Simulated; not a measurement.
In DFT-PBE with PAW potentials, TaS2 in the trigonal phase (R3m; Ta on 3a, S on 3a, S on 3a) relaxes to a = 3.341 Å, c = 20.959 Å. Ta has 6 nearest neighbours from 2.48 Å (trigonal prismatic); S on 3a has 3 nearest neighbours from 2.48 Å (trigonal pyramidal); S on 3a has 3 nearest neighbours from 2.48 Å (trigonal pyramidal). Its formation energy from the elements is -1065 meV/atom, with no fitted shifts.

Electronic character: metallic (no gap).

The cell is a constructed one: a structure type filled with these elements; the Crystallography Open Database copy checked does not list it. It is not the phase usual at ambient conditions (space group No. 164). Symmetry was held in the PBE relaxation; whether a distortion lowers the energy is not shown. The run is not spin-polarised. The volume moved by 24 % from the start of the relaxation. A crystal of weakly bound layers computed without a dispersion correction: the cell and the soft elastic constants depend strongly on that. With an odd number of electrons in the cell and no spin polarisation, the count alone makes it a metal. The references are the lowest solids computed at this level, not always the standard phases. Scalar-relativistic: spin–orbit coupling is off unless named, which matters more the heavier the elements.

Potentials: the later of the program's two PAW sets.
